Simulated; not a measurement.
Relaxed HfS$_{2}$ (CdI2 type):

```yaml
crystal:
  lattice:
    - [3.54747, 0.00000, 0.00000]
    - [-1.77374, 3.07220, 0.00000]
    - [0.00000, 0.00000, 5.57681]
  atoms:
    - { symbol: Hf, position: [0.00000, 0.00000, 0.00000] }
    - { symbol: S, position: [0.33333, 0.66667, 0.26190] }
    - { symbol: S, position: [0.66667, 0.33333, 0.73810] }
```

Method: PBEsol-D3(BJ) (plane waves to 420 eV, PAW, scalar-relativistic). k mesh 9×9×5 (Γ-centred), Fermi-Dirac smearing 0.05 eV. HfS2 is run without spin polarisation. HfS2 was relaxed with its symmetry unable to fall. Spin-orbit coupling is left out, though Hf is heavy.

One atom of the cell was then moved (with its periodic images), all else fixed, and the forces (eV/Å) came out as:

| atom | Fx | Fy | Fz |
|---|---|---|---|
| Hf1 | -0.186 | -0.107 | -1.696 |
| S2 | 0.617 | 0.356 | -0.662 |
| S3 | -0.431 | -0.249 | 2.358 |

Which atom was moved, and by which vector (Å)?

S3, by (0.35, 0.20, -0.29), 0.50 Å in all.

(A displaced cell: forces are minus the slopes of the energy, force constants its curvatures, and phonons follow from these.)
